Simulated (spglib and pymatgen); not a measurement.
## BaGaSiH: one structure

Space group P3m1 (No. 156); a = 4.277 Å, b = 4.277 Å, c = 5.285 Å, α = 90.00°, β = 90.00°, γ = 120.00°

```json
[
 {"atom": "Ba", "site": "1a", "symmetry": "3m.", "x": "0.0000", "y": "0.0000", "z": "0.0009"},
 {"atom": "Ga", "site": "1c", "symmetry": "3m.", "x": "0.6667", "y": "0.3333", "z": "0.5427"},
 {"atom": "Si", "site": "1b", "symmetry": "3m.", "x": "0.3333", "y": "0.6667", "z": "0.4586"},
 {"atom": "H", "site": "1c", "symmetry": "3m.", "x": "0.6667", "y": "0.3333", "z": "0.8714"}
]
```

### Question
Compute the powder pattern for Cu Kα1 radiation (λ = 1.54056 Å).

### Answer
Simulated powder pattern, Cu Kα1, λ = 1.54056 Å (kinematic, ideal powder, no thermal factors, no anomalous dispersion; the 30 strongest lines at most, above 1 %, up to 2θ = 90°):

| 2θ (°) | d (Å) | I/Imax (%) | hkl |
|---|---|---|---|
| 16.76 | 5.285 | 2.2 | (0001) |
| 24.00 | 3.704 | 19 | (1 0 -1 0) |
| 29.42 | 3.033 | 100 | (0 1 -1 1)+(1 0 -1 1) |
| 33.90 | 2.642 | 16 | (0002) |
| 41.97 | 2.151 | 12 | (1 0 -1 2)+(0 1 -1 2) |
| 42.22 | 2.139 | 30 | (1 1 -2 0) |
| 45.73 | 1.982 | 1.1 | (1 1 -2 1) |
| 49.15 | 1.852 | 2.8 | (2 0 -2 0) |
| 52.30 | 1.748 | 20 | (2 0 -2 1)+(0 2 -2 1) |
| 55.21 | 1.662 | 23 | (1 1 -2 2) |
| 57.92 | 1.591 | 14 | (0 1 -1 3)+(1 0 -1 3) |
| 61.05 | 1.517 | 3.9 | (0 2 -2 2)+(2 0 -2 2) |
| 66.76 | 1.400 | 2.2 | (2 1 -3 0) |
| 69.01 | 1.360 | 1.2 | (1 1 -2 3) |
| 69.38 | 1.353 | 17 | (1 2 -3 1)+(2 1 -3 1) |
| 71.33 | 1.321 | 1.3 | (0004) |
| 74.24 | 1.276 | 6.6 | (2 0 -2 3)+(0 2 -2 3) |
| 76.49 | 1.244 | 3.3 | (1 0 -1 4)+(0 1 -1 4) |
| 77.02 | 1.237 | 4.0 | (2 1 -3 2)+(1 2 -3 2) |
| 77.20 | 1.235 | 4.9 | (3 0 -3 0) |
| 86.52 | 1.124 | 4.7 | (1 1 -2 4) |
| 87.04 | 1.119 | 6.5 | (3 0 -3 2)+(0 3 -3 2) |
| 89.30 | 1.096 | 8.5 | (1 2 -3 3)+(2 1 -3 3) |

The structure is the DFT-relaxed one (GGA, GGA+U or r2SCAN) of Materials Project entry mp-1008506. (spglib and pymatgen; tolerance 0.01 Å.)
